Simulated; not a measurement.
Formation energies at 0 K from plane-wave PAW PBEsol, against the elements in the same set-up, with no fitted corrections:

```tsv
phase	ΔH_f (eV/atom)
Si2W, MoSi2 type	-0.449
SiW3, Fm-3m (Si on 4a, W on 4b, W on 8c)	0.138
SiW, CsCl type	0.048
```

Question: Is Si3W5, I4/mcm (Si on 4a, Si on 8h, W on 16k, W on 4b) stable against these phases and the elements? Estimate its formation energy too.

Answer: Its ΔH_f is -0.231 eV/atom. The lowest competing mixture is 0.56 Si2W + 0.44 W (fractions of atoms) at -0.253 eV/atom, so it lies 21 meV/atom above it and comes out unstable at 0 K at this level. Yet W5Si3 in this structure is a known phase of the W–Si phase diagram, so the small distance above the mixture doesn't show that it can't form. The full set behind this holds at least three quarters of the ordered compounds of these elements in the selection from the Crystallography Open Database that was checked; others could change the result.

Constructed cells (a structure type filled with these elements, in neither database checked): SiW3, Fm-3m (Si on 4a, W on 4b, W on 8c); SiW, CsCl type. All cells were relaxed under the symmetry of their starts (and spin orders); stability against distortions was not tested throughout. Named crystals with no word on spin ran without spin polarisation. Scalar-relativistic: spin–orbit coupling is off unless named, which matters more the heavier the elements.

Potentials: the earlier of the program's two PAW sets. The files were generated under PBE; for other functionals the program regenerates the frozen cores, and for LDA and PBEsol the local potential too.

Formation energies count from the lowest solids of the elements computed at the same level, not from gases.
